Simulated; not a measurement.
## Calculated 17O NMR of the central transition for VPO₅

Cell: a structure deposited in the COD whose atoms were relaxed with PBE, the cell held.

Space group Pnma (No. 62); a = 7.7700, b = 6.1430, c = 6.9650 Å.

| site | Wyckoff | site symmetry | x | y | z |
| --- | --- | --- | --- | --- | --- |
| V | 4c | .m. | 0.1704 | 0.2500 | 0.2375 |
| P | 4c | .m. | 0.8834 | 0.2500 | 0.8752 |
| O9 | 4c | .m. | 0.3600 | 0.2500 | 0.1548 |
| O13 | 4c | .m. | 0.7179 | 0.2500 | 0.0021 |
| O17 | 8d | 1 | 0.1193 | 0.5494 | 0.2569 |
| O25 | 4c | .m. | 0.0480 | 0.2500 | 0.9972 |

One atom of each set is listed.

Level of theory: DFT, r2SCAN, plane waves and PAW, scalar-relativistic, 500 eV cutoff, Γ-centred 3×4×3 k-points, Fermi–Dirac smearing 0.02 eV.

17O has I = 5/2 and Q = -25.58 mb (Pyykkö 2018); at 7.05 T its Larmor frequency is ν₀ = 40.7 MHz. Only the quadrupole interaction is simulated: positions count from each site's isotropic chemical shift, and J coupling is left out, as are shift anisotropy and dipolar coupling, which fast spinning averages.

(1) Give C_Q, η, the quadrupolar product P_Q = |C_Q|(1 + η²/3)^½, the second-order isotropic shift and the breadth of the pattern (fast magic-angle spinning) for each O site.

Results:

(1) 

```
site                                       first shell  C_Q (MHz)     η  P_Q (MHz)  δ_QIS (ppm)  breadth (kHz)
  O9  1 V at 1.58 Å; also 1 V at 2.53 Å, 1 P at 3.28 Å      0.722  0.48      0.749        -2.03          0.192
 O13          1 P at 1.56 Å, 1 V at 1.85 Å, angle 136°      -5.94  0.02       5.94         -128           11.2
 O17          1 P at 1.54 Å, 1 V at 1.89 Å, angle 138°      -6.28  0.31       6.38         -147           13.8
 O25          1 P at 1.54 Å, 1 V at 1.92 Å, angle 153°      -6.42  0.08       6.43         -150           13.4
```

δ_QIS = −(ν_Q²/30ν₀²)[I(I+1) − 3/4](1 + η²/3) × 10⁶ ppm with ν_Q = 3|C_Q|/[2I(2I−1)]; it falls as 1/B₀² in ppm, and the breadth as 1/B₀ in kHz.

At O9 V_zz points along its bond to V (within 9°).

The largest force is 0.6 eV/Å, so the atoms aren't at the calculated equilibrium and relaxing them would move these values.

Hardware: 1 thread of Arm Neoverse V2 (aarch64; 32 cores open to the job, memory cap 3.0 GiB, no GPU), a shared host with a load of 0.8 a core. Wall time 2.2 min, CPU time 2.2 min, peak memory 1.5 GiB.
